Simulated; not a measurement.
Formation energies at 0 K from PBEsol (plane waves, PAW), against the elements in the same set-up, with no fitted corrections:

```csv
phase,ΔH_f (eV/atom)
"MoIr3, Cu3Au type",-0.281
"Mo3Ir, Cu3Au type",-0.013
"MoIr, L1₀ or tetragonal B2",-0.315
```

Q: Is MoIr, L1₀ or tetragonal B2 stable against these phases and the elements?

A: The lowest competing mixture is 0.67 MoIr3 + 0.33 Mo (fractions of atoms) at -0.188 eV/atom, so it lies 127 meV/atom below it and is stable within this set. The set holds only these three constructed compounds and the elements. Known Mo–Ir phases, such as Mo3Ir in the A15 structure, are missing and could change the result.

Constructed cells (a structure type filled with these elements, in neither database checked): MoIr3, Cu3Au type; Mo3Ir, Cu3Au type. Typed or built starts, not in the databases checked: MoIr, L1₀ or tetragonal B2. All cells were relaxed under the symmetry of their starts (and spin orders); stability against distortions was not tested throughout. Rows with no word on spin ran without spin polarisation. Scalar-relativistic: spin–orbit coupling is off unless named, which matters more the heavier the elements.

Potentials: the earlier of the program's two PAW sets. The files were generated under PBE; for other functionals the program regenerates the frozen cores, and for LDA and PBEsol the local potential too.

Formation energies count from the lowest solids of the elements computed at the same level, not from gases.
